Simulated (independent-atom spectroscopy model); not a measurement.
**Cs₃ZnCl₅: microprobe k-ratios**

Material: Cs₃ZnCl₅, density 3.423 g/cm³ (from a DFT-relaxed cell). Simulated microprobe data: single-scattering Monte Carlo (8000 tracks, Dirac elastic cross sections, Joy-Luo stopping), k-ratios against notional pure-element standards, absorption on the way out, no fluorescence or Coster-Kronig feeding. H to Be give no line.

Beam 20 keV at normal incidence, take-off angle 40°.

```
 line  mass share (%)  k-ratio  k / mass fraction  escaping fraction  mean depth (nm)
Cs Lα            62.2    0.556               0.89               0.86              750
Zn Kα            10.2    0.103               1.01               0.94              610
Cl Kα            27.6    0.240               0.87               0.70              820
```

Run: 0.69 s of CPU time on 1 thread of Intel(R) Xeon(R) Processor @ 2.60GHz (shared host), peak memory 0.87 GiB. The time includes the standards where they had not yet been cached.
